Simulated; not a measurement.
The relaxed structure here is a generated cell of GaP: the first start was made by placing the elements on the sites of a structure type, and the end was not matched to a known phase here, so it may be hypothetical. Known forms of GaP include space group No. 216.

The end point of a relaxation of GaP. Space group Fm-3m (No. 225), rock salt type. All values below come from PBE (plane waves to 420 eV, PAW, scalar-relativistic).

```cif
data_GaP
_chemical_formula_sum 'Ga1 P1'
_space_group_name_H-M_alt 'P 1'
_space_group_IT_number 1
_cell_length_a 3.64828
_cell_length_b 3.64828
_cell_length_c 3.64828
_cell_angle_alpha 60.000
_cell_angle_beta 60.000
_cell_angle_gamma 60.000
loop_
_space_group_symop_operation_xyz
  'x, y, z'
loop_
_atom_site_label
_atom_site_type_symbol
_atom_site_fract_x
_atom_site_fract_y
_atom_site_fract_z
_atom_site_occupancy
Ga1 Ga 0.00000 0.00000 0.00000 1
P1 P 0.50000 0.50000 0.50000 1
```

For GaP, the volume per atom is 17.17 Å³ and the density is 4.87 g/cm³. The band gap is no gap (metallic) and the density of states at the Fermi level is about 0.57 states/eV/atom (0.05 eV Fermi–Dirac broadening, 16×16×16 k-mesh). The shortest distances comes out as Ga–P 2.58 Å and the k-mesh comes out as 16×16×16.

Band energies at high-symmetry points (eV from the Fermi level; labels of this space group; no spin-orbit coupling), from −5 eV up to 2.8 eV:

```tsv
point	energies
Γ	-0.01 -0.01 -0.01 1.44
X	-3.13 -2.66 -2.66
U	-1.96 -0.19
K	-1.96 -0.19
L	0.17 0.17
W	-4.61 -4.61 2.56
```

No spin polarisation in the result.

The run could not lose the symmetry of its start, so the end can be a saddle point.
